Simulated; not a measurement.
A plane-wave run on BeH2

Input file of the program:

```yaml
crystal:
  lattice:
    - [0.0, 2.117114, 2.117114]
    - [2.117114, 0.0, 2.117114]
    - [2.117114, 2.117114, 0.0]
  atoms:
    - { symbol: Be, position: [0.0, 0.0, 0.0] }
    - { symbol: H, position: [0.25, 0.25, 0.25] }
    - { symbol: H, position: [0.75, 0.75, 0.75] }
  symmetry: { tolerance: 0.0003 }
kpoints:
  mp_grid: { grid: [10, 10, 10], shift: [0, 0, 0] }
  band_path:
    path:
      - [0.0, 0.0, 0.0]
      - [0.5, 0.0, 0.5]
      - [0.625, 0.25, 0.625]
      - [0.375, 0.375, 0.75]
      - [0.0, 0.0, 0.0]
      - [0.5, 0.5, 0.5]
      - [0.5, 0.25, 0.75]
      - [0.5, 0.0, 0.5]
    npoints: 8
magnetization:
  spin_polarized: false
scf:
  occupations: { method: cold, width: 0.271 }
  lower_state_search: "off"
  max_iter: 200
hamiltonian:
  pseudopotentials: { kind: paw }
  xc: r2scan
basis:
  ecutwfc: 500
  fft_grid_basis: typed
output:
  forces: true
  stress: true
  eigenvalues: true
  bader: true
  populations: true
  elf: true
  write_potential: true
  volumetric_format: npy
  dos:
    e_range: [-12, 8]
    de: 0.05
    projected: { site_lists: { Be: [Be], H: [H] } }
checkpoint:
  read: saved_state
```

The saved state is an earlier solution for the same cell, perhaps on another mesh. 

Excerpt of what it printed:

```
Pseudopotentials: kind: paw
Pseudopotential: Be, paw, valence charge 2, recommended cutoff 500 eV (meta_gga), Be.paw
Pseudopotential: H, paw, valence charge 1, recommended cutoff 500 eV (meta_gga), H.paw
Functional definition: r2SCAN
  exchange = r2scan_x(k0 = k0, k1 = k1, a1 = a1)
  correlation = r2scan_c
Crystal: 3 atoms, lattice volume = 18.979 Å³
Basis set: ecut = 500 eV, 531 PW (Γ), exchange–correlation on 96×96×96 points (64 copies of the dense FFT grid, shifted against one another)
Bands: 6, of which v1, the nominal top of the filled ones, is band 2 counted from 1 (1 counted from 0)
Symmetry: 48 space group operations
Space group: Fm-3m (ITA 225), of the structure as read, at distance tolerance 8.0e-4 Å
k-points: 47 of 1000
Initial density: read from a saved state, or passed on in memory by an earlier SCF of this step, an earlier step, the calling program or the single point that the run made first
Functional: x = r2scan, c = r2scan; τ floored in thin density (d = 2e-4 eV/Å³)
SCF iter   1: F=—  Δρ=2.62e-3  dr2=9.55e-4  dr2_τ=3.02e-4
SCF iter   2: F=—  S|Δr|=    0.00e0  Δρ=1.10e-3  dr2=1.67e-4  dr2_τ=9.28e-6
SCF iter   3: F=—  S|Δr|=    0.00e0  Δρ=5.88e-5  dr2=3.11e-7  dr2_τ=6.08e-8
SCF iter   4: F=—  S|Δr|=    0.00e0  Δρ=7.18e-6  dr2=2.76e-9  dr2_τ=6.71e-10
SCF iter   5: F=-123.6795 eV  S|Δr|=    0.00e0  Δρ=5.83e-7  dr2=2.36e-11  dr2_τ=3.68e-12
Free energy (F): -123.6795 eV
Harris-Foulkes:  -123.6795 eV  (|F-HF|=1.71e-10)
Internal energy: -123.6828 eV  (E = F + TS)
E sigma→0 (E₀):  -123.6806 eV
Entropy (-TS):   0.0033 eV (1.098 meV/atom)
Fermi energy:    4.6395 eV
--- Stress (GPa, compression-positive) ---
      -14.4677       0.0000       0.0000
        0.0000     -14.4677       0.0000
        0.0000       0.0000     -14.4677
  P = ⅓ Tr σ = -14.4677 GPa (-144.677 kbar)
--- Bader charges: 3 sites ---
  site symbol  charge [e]  shift [e]
     0     Be      1.6898     0.0001
     1      H     -0.8449     0.0000
     2      H     -0.8449     0.0000
```

Origin: a known structure type with other elements, at an estimated volume, so it need not be a known compound. Caveats: wide smearing.

Timing: the run behind this (3 atoms in its input) took 21 s of wall time on one thread (processor not recorded). The program was a development build.
